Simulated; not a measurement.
# How far is PAW off for YbSe?

```
Yb Se
1.0
     0.00000    2.93350    2.93350
     2.93350    0.00000    2.93350
     2.93350    2.93350    0.00000
Yb Se
1 1
Direct
  0.00000 0.00000 0.00000
  0.50787 0.50787 0.50787
```

Atoms are numbered in the order listed.

The cell comes from COD entry 1010894, which wasn't checked; take it as a given geometry. It is an old determination, and later ones may differ. The listed cell was then made from it by scaling, straining or moving an atom.

Semilocal functionals without a Hubbard term describe localised f shells poorly; where the shell is localised, the real material differs.

Spin–orbit coupling is left out, though it moves levels of the heavy atoms by tenths of an eV or more.

Methods: DFT, PBE, PAW with the program's default frozen-core files, scalar-relativistic; DFT, PBE, all-electron PAW with datasets made for the crystal, scalar-relativistic; DFT, PBE, all-electron LAPW, scalar-relativistic.

For PAW: a Γ-centred 11×11×11 k mesh, Fermi–Dirac smearing of 0.08 eV, cutoff 420 eV, no spin polarisation. The crystal-made all-electron datasets (AE datasets) take a cutoff of 340 eV at this cell. LAPW targets a basis error of 1 meV/atom. The runs share mesh, smearing and spin set-up. Plane-wave (PAW) pressures include the program's estimate of the Pulay term.

Stress and pressure are positive in compression.

The change that made this cell: atom 2 (Se) moved by (0.0462, 0.0462, 0.0462) Å.

| quantity | PAW | AE datasets | LAPW |
| --- | --- | --- | --- |
| pressure (GPa) | -0.16 | -0.14 | -0.14 |
| force on Yb1, x (eV/Å) | 0.181 | 0.181 | 0.181 |
| force on Se2, x (eV/Å) | -0.181 | -0.181 | -0.181 |

PAW's pressure differs from the LAPW value by -0.02 GPa. Datasets made for the crystal and LAPW share parts of one code, so their agreement isn't an independent check.

Time and hardware: 3 timed runs behind this (inputs of 2 atoms) needed 14 to 92 s of wall time each, on one thread (processor not recorded). The program was a development build.
